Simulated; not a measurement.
Values for one crystal, relaxed and computed with r²SCAN in a plane-wave PAW code; other levels are named.

Volume per atom: 19.57 Å³
Electronic character: metallic (no gap)
Density of states at the Fermi level: 0.39 states/eV per atom (mean over ±0.08 eV)
Formation energy from the elements (no fitted shifts): -103 kJ/mol-atom

### Question
Which compound is it?
A) TePd, NiAs type
B) NbSi, CsCl type
C) Si2W, fluorite or antifluorite type
D) Lu3AlN, anti-perovskite

### Answer
D, Lu3AlN, anti-perovskite

Space group Pm-3m (anti-perovskite). The workflow started from a Materials Project entry (that database holds measured and hypothetical structures alike); the Crystallography Open Database copy checked does not list it. Whether it is the stable phase at ambient conditions was not checked. Symmetry was held in the r²SCAN relaxation; whether a distortion lowers the energy is not shown. With an odd number of electrons in the cell and no spin polarisation, the count alone makes it a metal. The references are the lowest solids computed at this level, not always the standard phases (solids in place of the gases). Spin–orbit coupling is left out wherever it is not named.

Potentials: the later of the program's two PAW sets.
